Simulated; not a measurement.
# Data sheet: GaSb (DFT)

GaSb:
```xyz
6
Lattice="4.3451 0.0000 0.0000 -2.1726 3.7630 0.0000 0.0000 0.0000 9.4136" Properties=species:S:1:pos:R:3 pbc="T T T"
Ga    -1.0855     1.8801     6.2757
Ga     1.0870     1.8828     0.0000
Ga     2.1710     0.0000     3.1379
Sb    -1.0858     1.8806     1.5689
Sb     1.0868     1.8824     4.7068
Sb     2.1715     0.0000     7.8447
```

Space group P6_422 (No. 181); conventional cell a = b = 4.3451 Å, c = 9.4136 Å, α = β = 90.00°, γ = 120.00°.

Method: PBEsol in a plane-wave PAW code. The cell and atoms are relaxed at this level. Other levels are named where they apply.

**Cell and energy**

```json
{
 "volume_per_atom": "25.65 Å³",
 "density": "6.20 g/cm³",
 "Formation energy from the elements (no fitted shifts)": "-0.009 eV/atom"
}
```

**Electronic structure**

```json
{
 "electronic_character": "metallic (no gap)",
 "Density of states at the Fermi level": "0.04 states/eV per atom (mean over ±0.08 eV)"
}
```

The start of the workflow was typed in or built on a structure type; neither database checked (COD, Materials Project) lists it. It is not the phase usual at ambient conditions (space group No. 216). The PBEsol relaxation kept the symmetry of its start; whether a distortion lowers the energy is not shown. A small band overlap can be real or an error of a semilocal functional. Point labels and valley counts follow the cell and symmetry of the run, lower than the named group. The references are the lowest solids computed at this level, not always the standard phases. Spin–orbit coupling is left out wherever it is not named.

Potentials: the earlier of the program's two PAW sets. The files were generated under PBE; for other functionals the program regenerates the frozen cores, and for LDA and PBEsol the local potential too.
